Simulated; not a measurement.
The relaxed structure here is a generated cell of Ta: the first start was made by placing the elements on the sites of a structure type, and the end was not matched to a known phase here, so it may be hypothetical. Known forms of Ta include space group No. 229.

One stationary structure of Ta. All values below come from PBEsol (plane waves to 420 eV, PAW, scalar-relativistic).

```
CELL_PARAMETERS angstrom
      5.46425     0.00000     0.00000
      0.00000     4.62197     0.00000
      0.00000     0.00000     2.84295
ATOMIC_POSITIONS crystal
  Ta 0.63681 0.25000 0.63422
  Ta 0.13681 0.25000 0.86578
  Ta 0.36319 0.75000 0.36578
  Ta 0.86319 0.75000 0.13422
```

Problem. Determine the symmetry and give the standard cell with its independent sites.

Solution. Space group Pnma (No. 62); a = 5.4642 Å, b = 4.6220 Å, c = 2.8429 Å, α = 90.00°, β = 90.00°, γ = 90.00°

| atom | site | symmetry | x | y | z |
|---|---|---|---|---|---|
| Ta | 4c | .m. | 0.1368 | 0.2500 | 0.8658 |

Problem. Give the shortest distances between elements (the closest pairs, up to four, under 3.6 Å).

Solution. Ta–Ta 2.81 Å.

```yaml
volume_per_atom: 17.95 Å³
band_gap: no gap (metallic)
Density of states at the Fermi level: about 0.98 states/eV/atom (0.05 eV Fermi–Dirac broadening, 9×10×16 k-mesh)
```

No spin polarisation in the result.

The run could not lose the symmetry of its start: the end is stationary, and may be a saddle point rather than a minimum.
